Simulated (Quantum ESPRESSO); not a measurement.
**Quadrupole interaction in SnF4**

```xyz
5
Lattice="-2.0392 2.0392 3.8847 2.0392 -2.0392 3.8847 2.0392 2.0392 -3.8847" Properties=species:S:1:pos:R:3 pbc="T T T"
Sn     0.0000     0.0000     0.0000
F      0.0000     0.0000     5.8706
F      0.0000     0.0000     1.8987
F      0.0000     2.0392     0.0000
F      2.0392     0.0000     0.0000
```
Geometry: a computed entry of the Materials Project; it was not checked against measured cells. It is SnF4 in I4/mmm; whether this form has been observed was not checked. Stability against distortions was not tested.

Computed: field gradients by the PAW reconstruction of the field gradient on a scalar-relativistic PBE ground state (a modified build of Quantum ESPRESSO, JTH datasets), 22.5 Ha, k-mesh 8×8×8 through Γ.

| site | site symmetry | Vzz (a.u.) | η_Q | ∣C_Q∣ (MHz) |
|---|---|---|---|---|
| Sn (atom 1) | 4/mmm | -2.347 | 0.00 | – |
| F1 (atoms 2, 3) | 4mm | 1.849 | 0.00 | – |
| F2 (atoms 4, 5) | mmm | 1.894 | 0.09 | – |

Principal values are ordered |Vxx| ≤ |Vyy| ≤ |Vzz|, η = (Vxx − Vyy)/Vzz, and C_Q = eQVzz/h is given by its size. Cores are frozen. Against all-electron runs on small test molecules, this scheme's |Vzz| missed by −6 to +4 % (−29 % in KF) on F. Sn had no test against all-electron runs. Spin–orbit coupling is left out, a limit on Sn.
